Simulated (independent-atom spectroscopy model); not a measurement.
**Angle-resolved photoemission from 0.95 nm W on GaN**

Simulated: angle-resolved photoelectron peak ratio of a uniform film on a substrate, with effective attenuation lengths from TPP-2M inelastic mean free paths (nominal band gaps) corrected for elastic scattering by the single-scattering albedo, Dirac-Hartree-Slater cross sections, magic-angle geometry in the dipole approximation. Angles are from the surface normal. Film W (17.01 g/cm³) on GaN (6.15 g/cm³), photon energy 1486.7 eV, peaks W 4d5/2 (film) and Ga 2p3/2 (substrate).

Attenuation lengths: 1.37 nm for the film peak in the film, 0.630 nm for the substrate peak in the film and 0.707 nm in the substrate.

The ratio is R = R∞·[1 − exp(−d/(L_f cos θ))]/exp(−d/(L_s cos θ)), with L_f and L_s the first two lengths and R∞ = 1.106 the ratio of the bulk signals, which holds the third.

```
emission angle (°)  film/substrate ratio
                 0                  2.50
                10                  2.58
                20                  2.87
                30                  3.48
                40                  4.72
                45                  5.83
                50                  7.62
                55                  10.8
```
